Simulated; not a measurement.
MnCuO₂:
```
CELL_PARAMETERS angstrom
      2.79869     1.44493     0.00000
     -2.79869     1.44493     0.00000
     -1.39911     0.00000     5.69174
ATOMIC_POSITIONS crystal
  Mn 0.00000 0.00000 0.00000
  Cu 0.50000 0.50000 0.50000
  O  0.59390 0.40610 0.82008
  O  0.40610 0.59390 0.17992
```
The run started spin-polarised and ended ferromagnetic.

Relaxed with r²SCAN.

**Question.** Tabulate the valence density and the electron localisation function along the shortest Cu–O contact (1.82 Å), plane-wave PAW r²SCAN.

**Answer.** 

| distance from Cu (Å) | density (e/Å³) | ELF |
|---|---|---|
| 0.18 | 50.50 | 0.87 |
| 0.27 | 33.92 | 0.77 |
| 0.36 | 20.04 | 0.60 |
| 0.46 | 10.78 | 0.41 |
| 0.55 | 5.51 | 0.25 |
| 0.64 | 2.81 | 0.16 |
| 0.73 | 1.54 | 0.12 |
| 0.82 | 1.00 | 0.13 |
| 0.91 | 0.86 | 0.23 |
| 1.00 | 0.97 | 0.47 |
| 1.09 | 1.27 | 0.72 |
| 1.19 | 1.79 | 0.82 |
| 1.28 | 2.62 | 0.82 |
| 1.37 | 3.72 | 0.79 |
| 1.46 | 4.93 | 0.70 |
| 1.55 | 6.04 | 0.56 |
| 1.64 | 6.88 | 0.39 |

The density is the valence pseudo-density with augmentation charge, so density and ELF within about 1 Å of a nucleus are not all-electron values.

Space group C2/m. The first step of the workflow began from a Materials Project structure, measured or hypothetical; the Crystallography Open Database copy checked does not list it. Its standing as an ambient phase is unchecked. The r²SCAN relaxation kept the symmetry of its start; whether a distortion lowers the energy is not shown. Magnetic state: ferromagnetic, the only order run, not a proven ground state. Other orbital occupations within this spin state were not tried. No Hubbard U is applied.

Potentials: the later of the program's two PAW sets.
